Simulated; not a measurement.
BaSn2 in space group P-3m1 (No. 164; Ba on 1b, Sn on 2d), the unnamed program at the r²SCAN level (PAW), all energies at zero smearing, with the estimated change up to a 700 eV cutoff added, with one set of potentials and settings (totals compare only within such a set). Cell of 3 atoms (1 Ba, 2 Sn): -18043.833 eV.

| element | reference phase | E (eV/atom) |
|---|---|---|
| Ba | Im-3m, 1 atoms in the cell | -5964.4614 |
| Sn | Fd-3m, 2 atoms in the cell | -6038.6401 |

Formation energy per atom, worked out: (-18043.833 − 1×(-5964.4614) − 2×(-6038.6401))/3 = -0.697 eV/atom (-67 kJ per mol of atoms), at 0 K, without zero-point energy or fitted corrections.

The workflow started from a Materials Project entry (that database holds measured and hypothetical structures alike); the Crystallography Open Database files this formula in space group No. 164, but the cells were not matched. Whether it is the stable phase at ambient conditions was not checked. The r²SCAN relaxation kept the symmetry of its start; whether a distortion lowers the energy is not shown. The references are the lowest solids computed at this level, not always the standard phases. Spin–orbit coupling is left out wherever it is not named.

Potentials: the later of the program's two PAW sets.
